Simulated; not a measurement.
# Sb$_{2}$C$_{6}$Br: settings compared

The input file (plane waves):

```yaml
crystal:
  lattice:
    - [5.382713, 0.0, 0.0]
    - [-2.691351, 4.661563, 0.0]
    - [0.0, 0.0, 4.820579]
  atoms:
    - { symbol: Br, position: [0.0, 0.0, 0.0] }
    - { symbol: Sb, position: [0.33333, 0.66667, 0.5] }
    - { symbol: Sb, position: [0.66667, 0.33333, 0.5] }
    - { symbol: C, position: [0.3565, 0.0, 0.2677] }
    - { symbol: C, position: [0.0, 0.3565, 0.2677] }
    - { symbol: C, position: [0.6435, 0.6435, 0.2677] }
    - { symbol: C, position: [0.0, 0.6435, 0.7323] }
    - { symbol: C, position: [0.6435, 0.0, 0.7323] }
    - { symbol: C, position: [0.3565, 0.3565, 0.7323] }
  symmetry: { tolerance: 0.0003 }
kpoints:
  mp_grid: { grid: [4, 4, 4], shift: [0, 0, 0] }
magnetization:
  spin_polarized: false
scf:
  occupations: { method: fermi_dirac }
hamiltonian:
  pseudopotentials: { kind: paw }
  xc: pbe
basis:
  ecutwfc: 420
output:
  forces: true
  stress: true
  eigenvalues: true
```

Launch command:

```bash
dft run input.yaml --threads 1 --pin off --max-ram 2560MiB --backend cpu --events-out ev --progress --plain --runs-dir out
```

Origin of the cell: a known structure type with other elements, at an estimated volume, so it need not be a known compound.

The smearing width isn't typed, so it takes its default of 0.1 eV.

Output of this run (shortened):

```
SCF iter   1: F=—  HF=-17228.146290 eV  Δρ=4.15e-3  dr2=1.49e-2
SCF iter   2: F=—  HF=-17228.145946 eV  Δρ=2.44e-3  dr2=5.27e-3
SCF iter   3: F=—  HF=-17228.147406 eV  Δρ=4.99e-4  dr2=2.06e-4
SCF iter   4: F=—  HF=-17228.147394 eV  Δρ=2.39e-4  dr2=6.33e-5
SCF iter   5: F=—  HF=-17228.147427 eV  Δρ=7.36e-5  dr2=6.35e-6
SCF iter   6: F=—  HF=-17228.147428 eV  Δρ=1.95e-5  dr2=6.89e-7
SCF iter   7: F=-17228.147429 eV  HF=-17228.147429 eV  Δρ=4.22e-6  dr2=2.03e-8
SCF 1 converged in 7 iterations: F = -17228.147429 eV  dr2 = 2.03e-8
SCF converged after 7 iterations
Free energy (F): -17228.147429 eV
Harris-Foulkes:  -17228.147429 eV  (|F-HF|=1.09e-8)
Internal energy: -17227.955207 eV  (E = F + TS)
E sigma→0 (E₀):  -17228.051318 eV
Entropy (-TS):   -0.192222 eV (-21.358 meV/atom)
Fermi energy:    9.300063 eV
--- Per-component energies (eV) ---
  E_band       = -280.511986
  E_kinetic    = 1053.907037
  E_local      = -4389.754669  (includes V_loc(G=0)·N_el)
  E_nonlocal   = 981.091573
  E_hartree    = 1886.390918
  E_xc         = -819.205687
  E_vxc        = -640.645492  (∫ρ·V_xc dr)
  E_paw        = -12002.604938  (= ΣΔE_a)
  E_vpaw       = -1057.891730  (= ΣTr[D̂ρ^β])
  E_aug_tail   = 0.000021  (compensation charges beyond the density's cutoff)
  E_ewald      = -3937.779462
  E_smearing   = -0.192222  (= −TS)
  Σ components = -17228.147429   (vs F -17228.147429, Δ=0.00e0)
--- Forces (eV/Å), atoms counted from 1 ---
  atom   1  Br     0.000000     0.000000     0.000000
  atom   2  Sb     0.000000    -0.000000     0.000000
  atom   3  Sb    -0.000000     0.000000    -0.000000
  atom   4  C     -1.693262     0.000001    -2.495148
  atom   5  C      0.846630    -1.466408    -2.495148
  atom   6  C      0.846632     1.466407    -2.495148
  atom   7  C     -0.846630     1.466408     2.495148
  atom   8  C      1.693262    -0.000001     2.495148
  atom   9  C     -0.846632    -1.466407     2.495148
  max |Σ_I F_I| component: 4.44e-16 eV/Å
--- Stress (GPa, compression-positive) ---
       28.073878      -0.000000       0.000000
       -0.000000      28.073878       0.000000
        0.000000       0.000000       6.096988
  P = ⅓ Tr σ = 20.7482 GPa (207.482 kbar)
```

The same input was run again with these changes:

1. `basis.ecutwfc` 420 → "250 eV"; `total_charge` default → -1; `scf.mixing.algorithm` default → broyden; `scf.mixing.beta` default → 0.5; `scf.mixing.ndim` default → 2
2. `magnetization` { spin_polarized: false } → { spin_polarized: true } (starts: random); `scf.n_extra_bands` default → 4; typed moments: Br1 -4, Sb2 4, Sb3 0.5, C4 1, C5 0.5, C6 -0.5, C7 -1, C8 1, C9 -0.5
3. `scf.occupations.method` fermi_dirac → gaussian; `scf.occupations.width` default → 0.001; `scf.mixing.preconditioner` default → resta
4. `scf.convergence.dr2_threshold` default → 1.0e-20; `scf.max_iter` default → 100

| run | end | SCF iterations | P (GPa) | max force component (eV/Å) | moment (μB) | ΔE(σ→0) (meV/atom) |
| --- | --- | --- | --- | --- | --- | --- |
| base | converged | 7 | 20.75 | 2.495 | – | 0 |
| 1 | converged | 13 | – | 2.452 | – | – |
| 2 | converged | 31 | 20.75 | 2.495 | 0.00 | 0.00 |
| 3 | converged | 7 | 20.71 | 2.470 | – | 0.02 |
| 4 | converged | 18 | 20.75 | 2.495 | – | 0.00 |

Energies are compared only where functional, datasets, charge and starting cell are the same.

Not properties of the system: run 1 (too coarse or loose: `basis.ecutwfc` = "250 eV").

Caveats of the base run: no moments, though an odd count or open d shells may carry them; no spin-orbit coupling, though heavy elements are present; the k mesh is coarse if the cell is a metal.

Run 1: charged cell with a uniform background, whose pressure depends on convention; the cutoff lies below the datasets' advice.
Run 2: a starting moment was lost.

The base run took 4 s on 1 thread of Arm Neoverse V1, on a shared host, peak memory 0.37 GiB, from the program's own first density.
